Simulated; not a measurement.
A run. Input:

Input:
```yaml
crystal:
  lattice:
    - [2.47372463, 1.428205581, 3.6599831815]
    - [-2.47372463, 1.428205581, 3.6599831815]
    - [0.0, -2.856411162, 3.6599831815]
  atoms:
    - { symbol: Mg, position: [0.1253463267, 0.1253463267, 0.1253463267] }
    - { symbol: Mg, position: [0.8746536733, 0.8746536733, 0.8746536733] }
    - { symbol: Si, position: [0.5, 0.5, 0.5] }
    - { symbol: Ni, position: [0.5, 0.5, 0.0] }
    - { symbol: Ni, position: [0.0, 0.5, 0.5] }
    - { symbol: Ni, position: [0.5, 0.0, 0.5] }
kpoints:
  mp_grid: { grid: [10, 10, 10] }
hamiltonian:
  xc: r2scan
  pseudopotentials: { kind: paw }
scf:
  occupations: { method: gaussian, width: 0.05 }
relax:
  f_tol: 0.01
  max_steps: 60
  cell: { stress_tol: 0.015 }
output: { eigenvalues: true }
```

Output (shortened):

```
Pseudopotential: Mg, paw, valence charge 10
Pseudopotential: Si, paw, valence charge 4
Pseudopotential: Ni, paw, valence charge 18
Functional definition: r2SCAN
Crystal: 6 atoms, lattice volume = 77.584 Å³
Basis set: ecut = 500 eV, 1957 PW (Γ), exchange–correlation on 144×144×144 points (64 copies of the dense FFT grid, shifted against one another)
Bands: 47, of which v1, the nominal top of the filled ones, is band 39 counted from 1 (38 counted from 0)
Symmetry: 12 space group operations
Space group: R-3m (ITA 166), of the structure as read, at distance tolerance 4.3e-5 Å
k-points: 116 of 1000
SCF iter   1: F=—  HF=-22030.278342 eV  |F-HF|=—  |Δ(HF+E_count)|=         —  Δρ=2.82e-2  dr2=4.89e-1  dr2_τ=1.48e-1  ethr=1.77e-3  ⟨swp⟩=6.1  Hψ=20493  notcnv=0  defer=6
preconditioner: auto → Kerker (q_TF=auto, 2.731 Å⁻¹)
SCF iter   2: F=—  HF=-22030.459746 eV  |F-HF|=—  |Δ(HF+E_count)|=   1.81e-1  Δρ=2.45e-2  dr2=2.41e-1  dr2_τ=2.83e-3  ethr=6.27e-4  ⟨swp⟩=3.0  Hψ=9918  notcnv=0  defer=278
SCF iter   3: F=—  HF=-22030.422457 eV  |F-HF|=—  |Δ(HF+E_count)|=   3.73e-2  Δρ=9.02e-3  dr2=5.69e-2  dr2_τ=1.55e-4  ethr=3.09e-4  ⟨swp⟩=3.0  Hψ=8128  notcnv=0  defer=278
SCF iter   4: F=—  HF=-22030.415185 eV  |F-HF|=—  |Δ(HF+E_count)|=   7.27e-3  Δρ=1.93e-3  dr2=1.84e-3  dr2_τ=3.46e-5  ethr=7.29e-5  ⟨swp⟩=2.0  Hψ=8211  notcnv=0  defer=279
SCF iter   5: F=—  HF=-22030.415418 eV  |F-HF|=—  |Δ(HF+E_count)|=   2.33e-4  Δρ=1.28e-3  dr2=7.60e-4  dr2_τ=1.22e-5  ethr=2.35e-6  ⟨swp⟩=2.0  Hψ=9683  notcnv=0  defer=279
SCF iter   6: F=—  HF=-22030.415481 eV  |F-HF|=—  |Δ(HF+E_count)|=   6.32e-5  Δρ=6.77e-4  dr2=3.28e-4  dr2_τ=1.09e-6  ethr=9.74e-7  ⟨swp⟩=2.0  Hψ=7337  notcnv=0  defer=279
SCF iter   7: F=—  HF=-22030.415469 eV  |F-HF|=—  |Δ(HF+E_count)|=   1.25e-5  Δρ=5.74e-4  dr2=1.80e-4  dr2_τ=3.91e-7  ethr=4.21e-7  ⟨swp⟩=1.0  Hψ=5173  notcnv=0  defer=279
SCF iter   8: F=—  HF=-22030.415449 eV  |F-HF|=—  |Δ(HF+E_count)|=   2.02e-5  Δρ=1.03e-4  dr2=5.16e-6  dr2_τ=1.60e-8  ethr=2.30e-7  ⟨swp⟩=1.5  Hψ=5300  notcnv=0  defer=279
SCF iter  10: F=-22030.415444 eV  HF=-22030.415444 eV  |F-HF|=1.42e-8  |Δ(HF+E_count)|=   4.02e-8  Δρ=4.70e-6  dr2=2.03e-8  dr2_τ=5.89e-11  ethr=1.28e-10  ⟨swp⟩=10.1  Hψ=24505  notcnv=0
SCF 1 converged in 10 iterations: F = -22030.415444 eV  dr2 = 2.03e-8
relax step   1: F+E_penalty+E_count = -22030.41544380 eV  Δ(F+E_penalty+E_count) = +0.000e0 eV  max|allowed force component| = 3.697e-3 eV/Å  Δτ_max = 0.0000 Å  P = -0.035 GPa  Ω = 77.584 Å³  (10 SCF iters, dr2 threshold 1.00e-7 eV, accepted)
Crystal: 6 atoms, lattice volume = 77.574 Å³
iter 1 solved again at ethr=7.27e-10 eV; its pass at ethr=3.10e-3 eV (dr2=5.67e-7 eV) is discarded
SCF iter   1: F=—  HF=-22030.415454 eV  |F-HF|=—  |Δ(HF+E_count)|=         —  Δρ=2.70e-5  dr2=4.22e-7  dr2_τ=1.73e-6  ethr=7.27e-10  ⟨swp⟩=2.7  Hψ=23742  notcnv=0
preconditioner: auto → Kerker (q_TF=auto, 2.731 Å⁻¹)
SCF iter   2: F=—  HF=-22030.415456 eV  |F-HF|=—  |Δ(HF+E_count)|=   2.29e-6  Δρ=2.93e-5  dr2=4.94e-7  dr2_τ=3.51e-9  ethr=5.41e-10  ⟨swp⟩=2.0  Hψ=9978  notcnv=0
SCF iter   3: F=—  HF=-22030.415456 eV  |F-HF|=—  |Δ(HF+E_count)|=   3.82e-8  Δρ=1.26e-5  dr2=1.00e-7  dr2_τ=1.88e-9  ethr=5.41e-10  ⟨swp⟩=2.0  Hψ=7092  notcnv=0
SCF iter   4: F=—  HF=-22030.415456 eV  |F-HF|=—  |Δ(HF+E_count)|=   4.56e-9  Δρ=5.36e-6  dr2=2.75e-8  dr2_τ=3.48e-10  ethr=1.29e-10  ⟨swp⟩=1.2  Hψ=6292  notcnv=0
SCF iter   5: F=-22030.415456 eV  HF=-22030.415456 eV  |F-HF|=2.55e-9  |Δ(HF+E_count)|=   3.49e-9  Δρ=2.64e-6  dr2=4.88e-9  dr2_τ=3.13e-11  ethr=2.04e-11  ⟨swp⟩=4.1  Hψ=19589  notcnv=0
SCF 2 converged in 5 iterations: F = -22030.415456 eV  dr2 = 4.88e-9
relax step   2: F+E_penalty+E_count = -22030.41545640 eV  Δ(F+E_penalty+E_count) = -1.260e-5 eV  max|allowed force component| = 1.366e-3 eV/Å  Δτ_max = 0.0003 Å  P = -0.015 GPa  Ω = 77.574 Å³  energy of the carried Pulay correction = +7.016e-6 eV  (5 SCF …
Crystal: 6 atoms, lattice volume = 77.567 Å³
iter 1 solved again at ethr=3.69e-10 eV; its pass at ethr=3.10e-3 eV (dr2=2.88e-7 eV) is discarded
SCF iter   1: F=—  HF=-22030.415462 eV  |F-HF|=—  |Δ(HF+E_count)|=         —  Δρ=1.96e-5  dr2=2.37e-7  dr2_τ=1.45e-6  ethr=3.69e-10  ⟨swp⟩=3.0  Hψ=26338  notcnv=0
preconditioner: auto → Kerker (q_TF=auto, 2.731 Å⁻¹)
SCF iter   2: F=—  HF=-22030.415464 eV  |F-HF|=—  |Δ(HF+E_count)|=   1.86e-6  Δρ=1.54e-5  dr2=1.86e-7  dr2_τ=1.62e-9  ethr=3.04e-10  ⟨swp⟩=2.0  Hψ=9979  notcnv=0
SCF iter   3: F=—  HF=-22030.415464 eV  |F-HF|=—  |Δ(HF+E_count)|=   7.70e-9  Δρ=1.92e-5  dr2=1.66e-7  dr2_τ=1.07e-9  ethr=2.39e-10  ⟨swp⟩=2.0  Hψ=7256  notcnv=0
SCF iter   4: F=—  HF=-22030.415464 eV  |F-HF|=—  |Δ(HF+E_count)|=   2.06e-8  Δρ=3.21e-6  dr2=1.49e-8  dr2_τ=2.02e-10  ethr=2.12e-10  ⟨swp⟩=2.1  Hψ=6811  notcnv=0
SCF iter   5: F=-22030.415464 eV  HF=-22030.415464 eV  |F-HF|=4.58e-10  |Δ(HF+E_count)|=   3.05e-9  Δρ=1.75e-6  dr2=1.73e-9  dr2_τ=4.46e-11  ethr=5.30e-12  ⟨swp⟩=4.0  Hψ=23804  notcnv=0
SCF 3 converged in 5 iterations: F = -22030.415464 eV  dr2 = 1.73e-9
relax step   3: F+E_penalty+E_count = -22030.41546400 eV  Δ(F+E_penalty+E_count) = -7.601e-6 eV  max|allowed force component| = 2.181e-4 eV/Å  Δτ_max = 0.0002 Å  P = +0.001 GPa  Ω = 77.567 Å³  energy of the carried Pulay correction = +1.278e-5 eV  (5 SCF …
Crystal: 6 atoms, lattice volume = 77.567 Å³
iter 1 solved again at ethr=2.53e-7 eV; its pass at ethr=3.10e-3 eV (dr2=1.98e-4 eV) is discarded
SCF iter   1: F=—  HF=-22030.415453 eV  |F-HF|=—  |Δ(HF+E_count)|=         —  Δρ=1.79e-6  dr2=1.98e-9  dr2_τ=4.71e-10  ethr=2.53e-7  ⟨swp⟩=3.1  Hψ=34965  notcnv=0
preconditioner: auto → Kerker (q_TF=auto, 2.731 Å⁻¹)
SCF iter   2: F=—  HF=-22030.415451 eV  |F-HF|=—  |Δ(HF+E_count)|=   2.16e-6  Δρ=3.61e-6  dr2=6.06e-9  dr2_τ=5.87e-11  ethr=2.53e-12  ⟨swp⟩=4.1  Hψ=16430  notcnv=0
SCF iter   3: F=—  HF=-22030.415451 eV  |F-HF|=—  |Δ(HF+E_count)|=  3.64e-11  Δρ=2.23e-6  dr2=3.02e-9  dr2_τ=4.92e-11  ethr=2.53e-12  ⟨swp⟩=2.0  Hψ=9505  notcnv=0
SCF iter   4: F=—  HF=-22030.415451 eV  |F-HF|=—  |Δ(HF+E_count)|=  3.67e-10  Δρ=8.30e-7  dr2=5.67e-10  dr2_τ=1.71e-11  ethr=2.53e-12  ⟨swp⟩=2.2  Hψ=6986  notcnv=0
SCF iter   5: F=—  HF=-22030.415451 eV  |F-HF|=—  |Δ(HF+E_count)|=  5.46e-11  Δρ=1.75e-7  dr2=3.68e-11  dr2_τ=6.26e-12  ethr=1.00e-12  ⟨swp⟩=2.5  Hψ=7154  notcnv=0
SCF iter   6: F=—  HF=-22030.415451 eV  |F-HF|=—  |Δ(HF+E_count)|=  1.82e-11  Δρ=1.91e-7  dr2=1.50e-11  dr2_τ=7.28e-13  ethr=1.00e-12  ⟨swp⟩=1.0  Hψ=5452  notcnv=0
SCF iter   7: F=-22030.415451 eV  HF=-22030.415451 eV  |F-HF|=3.64e-12  |Δ(HF+E_count)|=  3.64e-12  Δρ=7.45e-8  dr2=2.75e-12  dr2_τ=9.21e-15  ethr=1.00e-12  ⟨swp⟩=4.7  Hψ=25945  notcnv=0
SCF 4 converged in 7 iterations: F = -22030.415451 eV  dr2 = 2.75e-12
relax step   4: F+E_penalty+E_count = -22030.41545124 eV  Δ(F+E_penalty+E_count) = +1.276e-5 eV  max|allowed force component| = 1.935e-4 eV/Å  Δτ_max = 0.0000 Å  P = +0.001 GPa  Ω = 77.567 Å³  stress off target by 1.78e-3 GPa  SCF on the basis re-selected at …
basis re-selected at this cell: Δ(F+E_penalty+E_count) = +1.276e-5 eV, ΔP =  0.000 GPa vs the last step
the relaxation is at rest under the 12 symmetry operations that the run kept from its start: a minimum is not shown …
SCF converged after 7 iterations
Free energy (F): -22030.415451 eV
Harris-Foulkes:  -22030.415451 eV  (|F-HF|=3.64e-12)
Internal energy: -22030.413189 eV  (E = F + TS)
E sigma→0 (E₀):  -22030.414320 eV
Entropy (-TS):   -0.002262 eV (-0.377 meV/atom)
Fermi energy:    12.927083 eV
--- Per-component energies (eV) ---
  E_band       = -1753.174660
  E_kinetic    = 1050.240729
  E_local      = -15733.614613  (includes V_loc(G=0)·N_el)
  E_nonlocal   = 2137.746828
  E_hartree    = 6511.477472
  E_xc         = -346.126013
  E_vxc        = -487.113576  (∫ρ·V_xc dr)
  E_paw        = -6048.126015  (= ΣΔE_a)
  E_vpaw       = -1778.026465  (= ΣTr[D̂ρ^β])
  E_aug_tail   = 0.000705  (compensation charges beyond the density's cutoff)
  E_vtau       = 34.636540  (kinetic-family band-sum trace: ∫τ·v_τ [+ j·A + Jᵃ·Aᵃ] dr)
  E_ewald      = -9600.983227
  E_core_change = -1.029055  (= ΣΔE_core)
  E_smearing   = -0.002262  (= −TS)
  E_closure    = 0.000000  (closes the sum)
  Σ components = -22030.415451   (vs F -22030.415451, Δ=0.00e0)
  [band-id]    e_kinetic+e_local+e_nonlocal+2·e_hartree+e_vxc+e_vpaw+e_augmentation_tail+e_vtau = -1753.174907   (vs E_band -1753.174660, Δ=-2.47e-4)
--- Forces (eV/Å), atoms counted from 1 ---
  atom   1  Mg     0.00000000     0.00000000     0.00019355
  atom   2  Mg     0.00000000     0.00000000    -0.00019355
  atom   3  Si     0.00000000     0.00000000     0.00000000
  atom   4  Ni     0.00000000     0.00000000     0.00000000
  atom   5  Ni     0.00000000     0.00000000     0.00000000
  atom   6  Ni     0.00000000     0.00000000     0.00000000
  max |Σ_I F_I| component: 2.89e-18 eV/Å
--- Stress (GPa, compression-positive) ---
        0.000920       0.000000       0.000000
        0.000000       0.000920       0.000000
        0.000000       0.000000       0.001780
  P = ⅓ Tr σ = 0.0012 GPa (0.012 kbar)
--- Band table (eV; the first three rows and the last of 116) ---
  k-point 0: bands = ["-93.7736", "-93.7543", "-93.7543", "-65.1730", "-65.1656", "-52.9103", "-52.8206", "-52.8206", "-52.6634", "-52.6370", "-52.6370", "-52.5648", "-52.5648", "-52.5572", "-30.2940", "-30.2865", "-30.2865", "-30.2693", "-30.2693", …
  k-point 1: bands = ["-93.7732", "-93.7547", "-93.7543", "-65.1729", "-65.1657", "-52.9079", "-52.8220", "-52.8203", "-52.6622", "-52.6366", "-52.6353", "-52.5675", "-52.5656", "-52.5584", "-30.2941", "-30.2867", "-30.2865", "-30.2693", "-30.2691", …
  k-point 2: bands = ["-93.7720", "-93.7559", "-93.7543", "-65.1726", "-65.1660", "-52.9012", "-52.8262", "-52.8196", "-52.6587", "-52.6353", "-52.6303", "-52.5751", "-52.5693", "-52.5605", "-30.2944", "-30.2872", "-30.2866", "-30.2692", "-30.2686", …
  k-point 115: bands = ["-93.7736", "-93.7543", "-93.7543", "-65.1693", "-65.1693", "-52.9110", "-52.8206", "-52.8206", "-52.6638", "-52.6372", "-52.6372", "-52.5647", "-52.5647", "-52.5571", "-30.2944", "-30.2910", "-30.2910", "-30.2649", "-30.2649", …
--- Relaxed structure (3 steps of the walk, 3 accepted, 1 SCFs on fresh bases) ---
  F+E_penalty+E_count = -22030.41545124 eV   max|allowed force component| = 1.935e-4 eV/Å   (the final SCF, on the basis selected at the relaxed cell)
  cell:  # Å, volume = 77.5667 Å³
    - [2.4738423126690536, 1.4282735251521645, 3.6588169059693745]
    - [-2.4738423126690536, 1.4282735251521645, 3.6588169059693745]
    - [0.0, -2.856547050304329, 3.6588169059693745]
  atoms:
    - { symbol: Mg, position: [0.1253858148383469, 0.1253858148383469, 0.1253858148383469] }
    - { symbol: Mg, position: [0.8746141851616532, 0.8746141851616532, 0.8746141851616532] }
    - { symbol: Si, position: [0.5000000000000001, 0.5000000000000001, 0.5000000000000001] }
    - { symbol: Ni, position: [0.5000000000000001, 0.5000000000000001, 5.551115123125783e-17] }
    - { symbol: Ni, position: [5.551115123125783e-17, 0.5000000000000001, 0.5000000000000001] }
    - { symbol: Ni, position: [0.5000000000000001, 5.551115123125783e-17, 0.5000000000000001] }
```

Cost: very roughly 4 core-minutes on shared cores.

The workflow started from a Materials Project entry (that database holds measured and hypothetical structures alike); the Crystallography Open Database copy checked does not list it. Its standing as an ambient phase is unchecked. Symmetry was held in the r²SCAN relaxation; its stability against distortions is not shown here. The run is not spin-polarised.

Potentials: the later of the program's two PAW sets.

The program is a plane-wave DFT code.
